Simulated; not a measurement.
Total density of states per atom from r²SCAN+D4 in a plane-wave PAW code, in 0.25 eV bins, energy from the Fermi level:

```
E (eV) | states/eV/atom
    -7.85 | ######## 0.72
    -7.60 | ####### 0.67
    -7.35 | ############ 1.12
    -7.10 | ############################## 2.70
    -6.85 | ### 0.31
    -6.60 | # 0.12
    -6.35 | ####### 0.65
    -6.10 | #### 0.40
    -5.85 | ######## 0.68
    -5.60 | #### 0.38
    -5.35 | ## 0.16
    -5.10 | ## 0.19
    -4.85 | ### 0.26
    -4.60 | ########## 0.90
    -4.35 | ######### 0.81
    -4.10 | ######## 0.72
    -3.85 | ###### 0.50
    -3.60 | ################# 1.54
    -3.35 | ######## 0.71
    -3.10 | ##### 0.47
    -2.85 | ## 0.16
    -2.60 | # 0.11
    -2.35 |  0.00
    -2.10 |  0.00
    -1.85 |  0.02
    -1.60 | ## 0.15
    -1.35 | ## 0.17
    -1.10 | ## 0.20
    -0.85 | ### 0.23
    -0.60 | ### 0.28
    -0.35 | ### 0.31
    -0.10 | ### 0.27
     0.15 | #### 0.37
     0.40 | #### 0.34
     0.65 | #### 0.36
     0.90 | #### 0.35
     1.15 | #### 0.34
     1.40 | ####### 0.65
     1.65 | ################### 1.75
     1.90 | #################### 1.78
     2.15 | ################### 1.72
     2.40 | ############# 1.13
     2.65 | ##### 0.41
     2.90 | ### 0.26
     3.15 | ## 0.22
     3.40 | ## 0.21
     3.65 | ### 0.30
     3.90 | ####### 0.65
     4.15 | ######### 0.78
```

Question: Which compound is it?
A. Ti2F2N, M2XT2 MXene (hcp sites)-type layer
B. Ta2F2N, M2XT2 MXene (hcp sites)-type layer
C. TiW2C2O2, ordered double-metal MXene-type layer
D. Ti2CClF, Janus MXene-type layer

Answer: D, Ti2CClF, Janus MXene-type layer

Space group P3m1 (Janus MXene-type). The layer was typed in or built on a layer type; whether it exists free-standing was not checked. The r²SCAN+D4 relaxation kept the symmetry of its start; its stability against distortions is not shown here. The run is not spin-polarised. Without spin polarisation and U, an open-shell compound can come out a false metal.

Potentials: the later of the program's two PAW sets.
